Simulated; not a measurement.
According to plane-wave PAW PBE, ZrGeS in the tetragonal phase (P4/nmm; Zr on 2c, Ge on 2a, S on 2c) relaxes to a = 3.651 Å, c = 8.079 Å. Its formation energy from the elements is -1.16 eV/atom, with no fitted shifts.

Electronic character: metallic (no gap).

The first step of the workflow began from a Materials Project structure, measured or hypothetical; the Crystallography Open Database files this formula in space group No. 129, but the cells were not matched. Whether it is the stable phase at ambient conditions was not checked. The cell was relaxed with PBE under the symmetry of its start; whether a distortion lowers the energy is not shown. The run is not spin-polarised. The references are the lowest solids computed at this level, not always the standard phases. Spin–orbit coupling is left out wherever it is not named.

Potentials: the later of the program's two PAW sets.
